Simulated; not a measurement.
Relaxation of a generated cell, LiNbO3 built in the R-3c-perovskite structure type; 10 atoms in the cell, which starts as R-3c, hexagonal axes (No. 167), hR10; a = b = 5.406 Å, c = 13.211 Å, α = β = 90.00°, γ = 120.00°. Method: PBEsol (plane waves to 420 eV, PAW, scalar-relativistic). Γ-centred k-mesh 5×5×5 on the run's cell (coarser than for final values), Fermi–Dirac smearing 0.05 eV. This is the first round of the run.

The optimiser's lines from the output (shortened; P is positive under compression):

```
relax step   1: F+E_penalty+E_count = -12770.87061824 eV  Δ(F+E_penalty+E_count) = +0.000e0 eV  max|allowed force component| = 4.727e-1 eV/Å  Δτ_max = 0.0000 Å  P = +17.451 GPa  Ω = 111.458 Å³  (7 SCF iters, dr2 threshold 1.00e-7 eV, accepted)
relax step   2: F+E_penalty+E_count = -12771.37268642 eV  Δ(F+E_penalty+E_count) = -5.021e-1 eV  max|allowed force component| = 3.398e-1 eV/Å  Δτ_max = 0.0574 Å  P = -1.226 GPa  Ω = 119.624 Å³  (7 SCF iters, dr2 threshold 1.00e-6 eV, accepted)
relax step   3: F+E_penalty+E_count = -12771.70396357 eV  Δ(F+E_penalty+E_count) = -3.313e-1 eV  max|allowed force component| = 3.405e-1 eV/Å  Δτ_max = 0.1427 Å  P = -5.801 GPa  Ω = 119.162 Å³  (7 SCF iters, dr2 threshold 1.00e-6 eV, accepted)
relax step   4: F+E_penalty+E_count = -12772.00729543 eV  Δ(F+E_penalty+E_count) = -3.033e-1 eV  max|allowed force component| = 2.962e-1 eV/Å  Δτ_max = 0.0947 Å  P = -6.829 GPa  Ω = 116.942 Å³  (6 SCF iters, dr2 threshold 1.00e-6 eV, accepted)
relax step   5: F+E_penalty+E_count = -12772.59131501 eV  Δ(F+E_penalty+E_count) = -5.840e-1 eV  max|allowed force component| = 1.764e-2 eV/Å  Δτ_max = 0.1952 Å  P = -2.768 GPa  Ω = 108.077 Å³  (6 SCF iters, dr2 threshold 1.00e-6 eV, accepted)
relax step   6: F+E_penalty+E_count = -12772.62067455 eV  Δ(F+E_penalty+E_count) = -2.936e-2 eV  max|allowed force component| = 6.680e-3 eV/Å  Δτ_max = 0.0256 Å  P = +0.109 GPa  Ω = 105.838 Å³  (6 SCF iters, dr2 threshold 1.00e-6 eV, accepted)
relax step   7: F+E_penalty+E_count = -12772.62037888 eV  Δ(F+E_penalty+E_count) = +2.957e-4 eV  max|allowed force component| = 4.390e-3 eV/Å  Δτ_max = 0.0033 Å  P = +0.090 GPa  Ω = 105.941 Å³  (6 SCF iters, dr2 threshold 1.81e-7 eV, accepted)
relax step   8: F+E_penalty+E_count = -12772.62051769 eV  Δ(F+E_penalty+E_count) = -1.388e-4 eV  max|allowed force component| = 4.631e-4 eV/Å  Δτ_max = 0.0007 Å  P = +0.005 GPa  Ω = 105.963 Å³  (6 SCF iters, dr2 threshold 3.32e-7 eV, accepted)
relax step   9: F+E_penalty+E_count = -12772.61095043 eV  Δ(F+E_penalty+E_count) = +9.567e-3 eV  max|allowed force component| = 7.334e-4 eV/Å  Δτ_max = 0.0000 Å  P = -0.204 GPa  Ω = 105.963 Å³  stress off target by 3.96e-1 GPa  SCF on the basis re-selected at this cell (its energy is not comparable with the rows above)  (6 SCF iters)
relax step  10: F+E_penalty+E_count = -12772.61215015 eV  Δ(F+E_penalty+E_count) = -1.200e-3 eV  max|allowed force component| = 6.764e-3 eV/Å  Δτ_max = 0.0013 Å  P = +0.065 GPa  Ω = 105.808 Å³  (6 SCF iters, dr2 threshold 3.91e-7 eV, accepted)
relax step  11: F+E_penalty+E_count = -12772.61215378 eV  Δ(F+E_penalty+E_count) = -3.630e-6 eV  max|allowed force component| = 4.520e-5 eV/Å  Δτ_max = 0.0008 Å  P = +0.004 GPa  Ω = 105.811 Å³  (6 SCF iters, dr2 threshold 1.33e-8 eV, accepted)
relax step  12: F+E_penalty+E_count = -12772.61149952 eV  Δ(F+E_penalty+E_count) = +6.543e-4 eV  max|allowed force component| = 6.757e-5 eV/Å  Δτ_max = 0.0000 Å  P = -0.004 GPa  Ω = 105.811 Å³  stress off target by 1.75e-2 GPa  SCF on the basis re-selected at this cell (its energy is not comparable with the rows above)  (8 SCF iters)
```

From the first to the last row the energy changes by -0.17 eV/atom and the volume by -5.1 %. The last row is marked as not comparable with the walk above it, whose basis was carried along; it does compare with step 1, since both stand on a basis selected at the nominal cutoff for their own cell.

Later rounds, restarted from the end of this one on a renewed k-mesh, logged 4 more steps and released under 1 meV/atom more. The final structure after all rounds: R-3c, hexagonal axes (No. 167), hR10, AFLOW prototype ABC3_hR10_167_a_b_e (as in LiNbO3); a = 5.183 Å, b = 5.183 Å, c = 13.646 Å, α = 90.00°, β = 90.00°, γ = 120.00°. Between re-selections the logged energies stand on a plane-wave basis carried along with the cell. No spin polarisation in the result.

The run could not lose the symmetry of its start, so the end can be a saddle point.

This is a high-temperature form of LiNbO3; at low temperature it distorts.
